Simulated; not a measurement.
LaTiHO2:
```cif
data_HLaO2Ti
_chemical_formula_sum 'La1 Ti1 O2 H1'
_space_group_name_H-M_alt 'P 1'
_space_group_IT_number 1
_cell_length_a 3.97131
_cell_length_b 3.97131
_cell_length_c 3.62911
_cell_angle_alpha 90.000
_cell_angle_beta 90.000
_cell_angle_gamma 90.000
loop_
_space_group_symop_operation_xyz
  'x, y, z'
loop_
_atom_site_label
_atom_site_type_symbol
_atom_site_fract_x
_atom_site_fract_y
_atom_site_fract_z
_atom_site_occupancy
La1 La 0.50000 0.50000 0.50000 1
Ti1 Ti 0.00000 0.00000 0.00000 1
O1 O 0.50000 0.00000 0.00000 1
O2 O 0.00000 0.50000 0.00000 1
H1 H 0.00000 0.00000 0.50000 1
```

Relaxed with PBEsol.

Task: Decompose the optical modes at the zone centre into irreducible representations, and say which are infrared and Raman allowed.

Result: Point group 4/mmm: Γ_opt = 3A2u + B2u + 4Eu. Infrared: A2u, Eu. Raman: none.

Task: Assign frequencies (DFPT, the unnamed program at the PBEsol level (PAW)).

Result: Eu 96, A2u 128, B2u 256, Eu 267, Eu 338, A2u 351, Eu 599, A2u 1799 cm⁻¹.

Subscripts of B labels follow the axes of the standard setting.

Space group P4/mmm. The start of the workflow was typed in or built on a structure type; neither database checked (COD, Materials Project) lists it. Whether it is the stable phase at ambient conditions was not checked. The PBEsol relaxation kept the symmetry of its start; its stability against distortions is not shown here. The workflow began spin-polarised and lost its moments. The compound may be a true metal, but semilocal functionals without U, or a wrong spin order, can also close a gap. As this level gives no gap, phonon frequencies hold no LO–TO term and depend on the k-mesh and smearing (Fermi–Dirac, 0.1 eV here). Scalar-relativistic: spin–orbit coupling is off unless named, which matters more the heavier the elements.

Potentials: the earlier of the program's two PAW sets. The files were generated under PBE; for other functionals the program regenerates the frozen cores, and for LDA and PBEsol the local potential too.
